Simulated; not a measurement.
# How far is this TiGe from the hull?

Computed with DFT PBE, scalar-relativistic, plane waves, PAW. Settings: cutoff 420 eV, Γ-centred meshes spaced at most about 0.3 Å⁻¹, and about 0.25 Å⁻¹ or finer for metals (2π included), Gaussian smearing. No spin polarisation.

The zero of energy is the elements' standard structures at the same level; no fitted shifts are applied.

These are static total energies at zero pressure.

The competitors are the elements and 6 reference phases of this chemical system (from databases or known types: Ti3Ge, Ti5Ge3, Ti5Ge4, Ti6Ge5, TiGe, TiGe2), relaxed at the same level; other known phases may be missing.

The candidate was reached from: random cell.

Space group C2/m (No. 12). a = 4.621 Å, b = 3.721 Å, c = 3.780 Å, α = 90.00°, β = 95.58°, γ = 90.00°
```
atom  site  symmetry       x       y       z
  Ti    2c       2/m  0.0000  0.0000  0.5000
  Ge    2b       2/m  0.5000  0.0000  0.0000
```

Q: Into what would it decompose?

A: Its formation energy is -0.472 eV/atom. The lowest competing mixture at this composition is this:

| phase | space group | source | share of atoms | ΔE_f (eV/atom) |
| --- | --- | --- | --- | --- |
| Ti5Ge4 | Pnma (No. 62) | Materials Project | 0.7500 | -0.692 |
| TiGe2 | Fddd (No. 70) | COD | 0.2500 | -0.424 |

The mixture lies at -0.625 eV/atom, and the candidate lies 153 meV/atom above it (152 meV/atom from unrounded values). The candidate matches no cell in the subsets of the Crystallography Open Database and the Materials Project at hand. It is metastable at best. Whether it is a true minimum wasn't tested by phonons.
